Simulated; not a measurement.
**Property card for SiC**

SiC:
```
SiC
1.0
    0.00000     2.01402     2.01402
    2.01402     0.00000     2.01402
    2.01402     2.01402     0.00000
Si C
1 1
Direct
  0.00000   0.00000   0.00000
  0.50000   0.50000   0.50000
```

Space group Fm-3m (No. 225), rock salt; conventional cell a = 4.0280 Å, b = 4.0280 Å, c = 4.0280 Å, α = 90.00°, β = 90.00°, γ = 90.00°.

Method: plane-wave PAW r²SCAN. The cell and atoms are relaxed at this level. Other levels are named where they apply.

### Cell and energy

- Volume per atom = 8.17 Å³
- Density = 4.08 g/cm³
- Formation energy from the elements (no fitted shifts) = 525 meV/atom

### Electronic structure

- Electronic character: metallic (no gap)
- Density of states at the Fermi level: 0.12 states/eV per atom (mean over ±0.08 eV)

### Mechanics

Bulk modulus (Birch–Murnaghan fit): 266 GPa
Pressure derivative B′: 4.5
Elastic constants (relaxed ions, GPa): C11 = 439, C12 = 177, C44 = 385
Mechanical stability: stable (all eigenvalues of C positive)
Hill bulk and shear moduli: 265 and 250 GPa
Young's modulus: 571 GPa
Poisson's ratio: 0.14
Debye temperature from the elastic constants: 1270 K

This is a known high-pressure phase of the composition, computed here at zero pressure and temperature. Symmetry was held in the r²SCAN relaxation; whether a distortion lowers the energy is not shown. Its formation energy is positive at this level, so the cell may be metastable or incomplete. As this level gives no gap, shear constants depend on the k-mesh and smearing (Fermi–Dirac, 0.1 eV here). The references are the lowest solids computed at this level, not always the standard phases.

Potentials: the later of the program's two PAW sets.
